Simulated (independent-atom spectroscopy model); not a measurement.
# X-ray reflectivity of MgF₂ / Ta / Hf / Al / InP

Simulated: specular X-ray reflectivity by Parratt recursion with Névot-Croce roughness and Henke factors; no beam divergence or background; θ is the grazing angle of incidence, not 2θ. Photon energy 8047.8 eV; layers from the top.

```
layer  density (g/cm³)  thickness (nm)  roughness of its top (nm)
 MgF₂             3.11            15.6                       0.51
   Ta            15.92            6.91                       0.81
   Hf            12.76            2.89                       0.96
   Al              2.6            17.6                       0.69
  InP             4.81       substrate                       0.39
```

| θ (°) | log₁₀ R |
| --- | --- |
| 0.07 | 0.00 |
| 0.09 | 0.00 |
| 0.11 | 0.00 |
| 0.13 | -0.01 |
| 0.15 | -0.01 |
| 0.17 | -0.01 |
| 0.19 | -0.01 |
| 0.21 | -0.01 |
| 0.23 | -0.02 |
| 0.25 | -0.02 |
| 0.27 | -0.03 |
| 0.29 | -0.05 |
| 0.31 | -0.09 |
| 0.33 | -0.14 |
| 0.35 | -0.16 |
| 0.37 | -0.14 |
| 0.39 | -0.14 |
| 0.41 | -0.14 |
| 0.43 | -0.16 |
| 0.45 | -0.20 |
| 0.47 | -0.27 |
| 0.49 | -0.38 |
| 0.51 | -0.51 |
| 0.53 | -0.63 |
| 0.55 | -0.73 |
| 0.57 | -0.81 |
| 0.59 | -0.92 |
| 0.61 | -1.08 |
| 0.63 | -1.36 |
| 0.65 | -1.79 |
| 0.67 | -2.21 |
| 0.69 | -2.21 |
| 0.71 | -2.12 |
| 0.73 | -2.16 |
| 0.75 | -2.28 |
| 0.77 | -2.37 |
| 0.79 | -2.36 |
| 0.81 | -2.27 |
| 0.83 | -2.14 |
| 0.85 | -2.04 |

The reflectivity stays below one half from 0.49° on. Away from its ends the grid shows 3 minima deeper than 0.02 in log₁₀ R, and log₁₀ R is -2.0 at 0.85°.
